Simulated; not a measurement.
YbAsSe₅, settings compared

The input file (plane waves):

```yaml
crystal:
  lattice:
    - [3.019207, 5.305361, 0.010421]
    - [-2.983075, 5.2845, 0.02139]
    - [-0.009002, 0.015073, 4.9975]
  atoms:
    - { symbol: Yb, position: [0.021677, 0.984407, 0.991602] }
    - { symbol: Se, position: [0.492497, 0.507744, 0.506365] }
    - { symbol: Se, position: [0.495674, 0.001145, 0.503822] }
    - { symbol: Se, position: [0.997317, 0.503654, 0.528693] }
    - { symbol: Se, position: [0.328054, 0.343082, 0.987777] }
    - { symbol: Se, position: [0.675893, 0.654555, 0.001629] }
    - { symbol: As, position: [0.125123, 0.770754, 0.494507] }
kpoints:
  mp_grid: { grid: [4, 4, 4], shift: [0.0, 0.0, 0.0] }
magnetization:
  spin_polarized: true
scf:
  occupations: { method: tetrahedron }
hamiltonian:
  pseudopotentials: { kind: paw }
  xc: pbe
basis:
  ecutwfc: 420
output:
  forces: true
  stress: true
  eigenvalues: true
```

The command:

```bash
dft run input.yaml --threads 1 --pin off --max-ram 2560MiB --backend cpu --events-out ev --progress --plain --runs-dir out
```

Origin of the cell: a cell with a point defect, so it need not be a known compound.

Output of this run (shortened):

```
Warning: output.forces, output.stress, relax.cell or npt_langevin: where a Kohn–Sham band that disperses or a degenerate level is filled in part under the method tetrahedron, the forces or th […]
band count auto-derived: 73 (N_el = 119.0; filled up to band 60; 72 by the electrons, moments and atoms)
Pseudopotentials: kind: paw
Pseudopotential: Yb, paw, valence charge 24, recommended cutoff 420 eV (normal), Yb.paw
Pseudopotential: Se, paw, valence charge 16, recommended cutoff 420 eV (normal), Se.paw
Pseudopotential: As, paw, valence charge 15, recommended cutoff 420 eV (normal), As.paw
Functional definition: PBE
  exchange = pbe_x(kappa = kappa, mu = beta*pi^2/3)
  correlation = pbe_c(beta = beta)
Crystal: 7 atoms, lattice volume = 158.825 Å³
Basis set: ecut = 420 eV, 3095 PW (Γ), exchange–correlation on 90×90×72 points (8 copies of the dense FFT grid, shifted against one another)
Bands: 73, of which v1, the nominal top of the filled ones, is band 60 counted from 1 (59 counted from 0)
[… 9 lines left out …]
Initial density: superposition of atomic densities (chi_scale 0.1, normalization cell, long waves kept (reshape's long-wave potential 0.04 eV rms))
Functional: x = pbe(κ = 0.804, μ = 0.219515), c = pbe(β = 0.066725)
SCF iter   1: F=—  HF=-45995.371859 eV  Δρ=2.25e-2  dr2=7.10e0  dr2_m=0.00e0  M=0.000 μB ∫|m|=0.000 μB  defer=15
SCF iter   2: F=—  HF=-45995.144568 eV  Δρ=6.88e-2  dr2=3.35e1  dr2_m=0.00e0  M=0.000 μB ∫|m|=0.000 μB  defer=284  recentre
SCF iter   3: F=—  HF=-45995.135550 eV  Δρ=2.20e-2  dr2=6.12e0  dr2_m=0.00e0  M=0.000 μB ∫|m|=0.000 μB  defer=113
SCF iter   4: F=—  HF=-45994.764511 eV  Δρ=1.91e-2  dr2=4.71e0  dr2_m=0.00e0  M=0.000 μB ∫|m|=0.000 μB  defer=268
SCF iter   5: F=—  HF=-45994.421843 eV  Δρ=1.68e-2  dr2=3.42e0  dr2_m=0.00e0  M=0.000 μB ∫|m|=0.000 μB  defer=268
[… 24 lines left out …]
SCF iter  30: F=—  HF=-45993.693751 eV  Δρ=2.57e-5  dr2=2.56e-6  dr2_m=8.49e-8  M=0.104 μB ∫|m|=0.106 μB  defer=542
SCF iter  31: F=-45993.693744 eV  HF=-45993.693744 eV  Δρ=3.51e-6  dr2=9.37e-8  dr2_m=6.15e-10  M=0.104 μB ∫|m|=0.106 μB
SCF iter  32: F=-45993.693745 eV  HF=-45993.693745 eV  Δρ=2.13e-6  dr2=2.88e-8  dr2_m=3.55e-10  M=0.104 μB ∫|m|=0.106 μB
SCF iter  33: F=-45993.693746 eV  HF=-45993.693746 eV  Δρ=3.79e-6  dr2=4.89e-8  dr2_m=2.31e-9  M=0.104 μB ∫|m|=0.106 μB
SCF iter  34: F=-45993.693745 eV  HF=-45993.693745 eV  Δρ=1.83e-6  dr2=2.09e-8  dr2_m=3.89e-11  M=0.104 μB ∫|m|=0.106 μB
SCF 1 converged in 34 iterations: F = -45993.693745 eV  dr2 = 2.09e-8
this state was not tested for a lower state beside it, because cold or Methfessel-Paxton smearing, or corrected tetrahedra, fill the levels in a way that the test cannot read (fill_not_monotonic; see scf.lower_state_search)
SCF converged after 34 iterations
Magnetization: 0.1039 μB (59.5519 up, 59.4481 down)
Absolute magnetization: 0.1051 μB (∫|ρ↑−ρ↓|, with the PAW one-centre terms)
Spin contamination: 0.0028 ħ² per cell (⟨S²⟩ above its minimum at these occupations)
Per-site moments (μB) at R_I (Å): [(0.063452, 1.125496), (0.001864, 0.814840), (0.006899, 1.237883), (0.001559, 0.880808), (0.006899, 1.186137), (0.003625, 1.197460), (0.001939, 0.814840)]
Free energy (F): -45993.693745 eV
Harris-Foulkes:  -45993.693745 eV  (|F-HF|=2.64e-8)
Internal energy: -45993.690552 eV  (E = F + TS)
E sigma→0 (E₀):  -45993.693745 eV
Entropy (-TS):   -0.003194 eV (-0.456 meV/atom)
Fermi energy:    10.811682 eV
--- Per-component energies (eV) ---
  E_band       = -1963.659610
  E_kinetic    = 1056.869524
  E_local      = -19274.492826  (includes V_loc(G=0)·N_el)
  E_nonlocal   = -3092.534749
  E_hartree    = 9342.279157
  E_xc         = -767.093221
  E_vxc        = -778.144348  (∫ρ·V_xc dr)
  E_paw        = -18747.531741  (= ΣΔE_a)
  E_vpaw       = 1440.098895  (= ΣTr[D̂ρ^β])
  E_aug_tail   = -0.002923  (compensation charges beyond the density's cutoff)
  E_ewald      = -14511.183773
  E_smearing   = -0.003194  (= −TS)
[… 4 lines left out …]
  atom   3  Se    -0.087580    -0.087018    -0.147483
  atom   4  Se     0.744884    -4.411782     0.580970
  atom   5  Se     0.722476    -0.551575     0.005826
  atom   6  Se    -0.133428     0.106971     0.141854
  atom   7  As    -9.729195     1.298725    -0.809183
  max |Σ_I F_I| component: 9.96e-6 eV/Å
--- Stress (GPa, compression-positive) ---
       19.556876       3.956893       0.788935
        3.956893      13.446184      -0.717746
        0.788935      -0.717746       6.286578
  P = ⅓ Tr σ = 13.0965 GPa (130.965 kbar)
```

The same input was run again with these changes:

1. `scf.occupations.method` tetrahedron → tetrahedron_uncorrected; `scf.lower_state_search` default → light
2. `kpoints.mp_grid.grid` [4, 4, 4] → [2, 2, 2]; `hamiltonian.xc` pbe → revpbe
3. `kpoints.mp_grid.grid` [4, 4, 4] → [3, 3, 3]; `hamiltonian.dispersion` default → d3bjatm; `scf.lower_state_search` default → light
4. `basis.ecutwfc` 420 → "520 ev"; `scf.max_iter` default → 60

```json
{"run": "base", "end": "converged", "SCF iterations": "34", "P (GPa)": "13.10", "max force component (eV/Å)": "9.729", "moment (μB)": "0.10", "ΔE(σ→0) (meV/atom)": "0"}
{"run": "1", "end": "converged", "SCF iterations": "42", "P (GPa)": "13.14", "max force component (eV/Å)": "9.727", "moment (μB)": "0.00", "ΔE(σ→0) (meV/atom)": "6.29"}
{"run": "2", "end": "converged", "SCF iterations": "51", "P (GPa)": "15.00", "max force component (eV/Å)": "9.908", "moment (μB)": "0.00", "ΔE(σ→0) (meV/atom)": "–"}
{"run": "3", "end": "converged", "SCF iterations": "51", "P (GPa)": "10.36", "max force component (eV/Å)": "9.810", "moment (μB)": "0.00", "ΔE(σ→0) (meV/atom)": "–"}
{"run": "4", "end": "input refused", "SCF iterations": "0", "P (GPa)": "–", "max force component (eV/Å)": "–", "moment (μB)": "–", "ΔE(σ→0) (meV/atom)": "–"}
```

Energies are compared only where functional, datasets, charge and starting cell are the same.

Not properties of the system: run 2 (too coarse or loose: `kpoints.mp_grid.grid` = [2, 2, 2]), run 3 (too coarse or loose: `kpoints.mp_grid.grid` = [3, 3, 3]).

Caveats of the base run: f shells without a U or exact exchange are poorly placed; forces and stress under tetrahedra may miss the slope of the energy; no spin-orbit coupling, though heavy elements are present; spin is on but no moment was typed; the given cell is far from equilibrium, with atoms too close or a volume far off; the k mesh is coarse if the cell is a metal.

Run 1: no moments, though an odd count or open d shells may carry them.
Run 2: forces of this functional can be a tenth off on datasets made under PBE; no moments, though an odd count or open d shells may carry them.
Run 3: no moments, though an odd count or open d shells may carry them.

The base run took 3.6 min on 1 thread of Intel(R) Xeon(R) Platinum 8259CL CPU @ 2.50GHz (Skylake/Cascade Lake), on a shared host, peak memory 0.9 GiB, from the program's own first density.
